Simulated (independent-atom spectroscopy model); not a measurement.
Model calculation of the specular X-ray reflectivity by Parratt recursion with Névot-Croce roughness and Henke factors; no beam divergence or background; θ is the grazing angle of incidence, not 2θ. Photon energy 17479.3 eV (λ = 0.7093 Å).

Question: A film of MoSe₂ lies on InP (density 4.81 g/cm³, roughness 0.33 nm). What thickness, density and surface roughness give this curve?

```tsv
θ (°)	log₁₀ R
0.08	-0.03
0.11	-0.05
0.14	-0.15
0.17	-0.79
0.2	-1.51
0.23	-1.58
0.26	-2.02
0.29	-2.35
0.32	-2.31
0.35	-2.52
0.38	-2.89
0.41	-2.90
0.44	-2.90
0.47	-3.16
0.5	-3.40
0.53	-3.32
0.56	-3.36
0.59	-3.63
0.62	-3.76
0.65	-3.66
0.68	-3.74
0.71	-3.99
0.74	-4.05
0.77	-3.96
0.8	-4.06
0.83	-4.29
0.86	-4.29
0.89	-4.22
0.92	-4.35
0.95	-4.54
0.98	-4.50
1.01	-4.46
1.04	-4.59
1.07	-4.75
1.1	-4.70
1.13	-4.68
1.16	-4.81
1.19	-4.93
1.22	-4.88
1.25	-4.88
```

Answer: The curve was made with thickness 17.3 nm, density 5.92 g/cm³ and roughness 0.1 nm. In a fit the fringe spacing fixes the thickness, the fringe contrast, and the critical angle where the film's is the higher one, the density, and the decay at high angle the roughness. Three successive clear minima on this grid, from 0.95° to 1.19°, give λ/(2Δsin θ) ≈ 17 nm without a refraction correction.
